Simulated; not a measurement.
AgI:
```yaml
crystal:
  lattice:
    - [0.00000, 3.22502, 3.22502]
    - [3.22502, 0.00000, 3.22502]
    - [3.22502, 3.22502, 0.00000]
  atoms:
    - { symbol: Ag, position: [0.00000, 0.00000, 0.00000] }
    - { symbol: I, position: [0.25000, 0.25000, 0.25000] }
```

PBEsol in a plane-wave PAW code gives a gap of 1.20 eV without spin–orbit coupling, maximum at Γ, minimum at Γ.

Task: What happens when spin–orbit coupling is switched on?

Result: The gap drops by 0.23 eV, to 0.97 eV; maximum on the K–Γ line, 97 % of the way from K, minimum at Γ.

Task: How large is the spin–orbit splitting of the valence top at Γ?

Result: The fourfold level lies 0.66 eV above the split-off pair.

Space group F-43m (zinc blende). The PBEsol relaxation kept the symmetry of its start. The run is not spin-polarised.

Potentials: the earlier of the program's two PAW sets. The files were generated under PBE; for other functionals the program regenerates the frozen cores, and for LDA and PBEsol the local potential too.
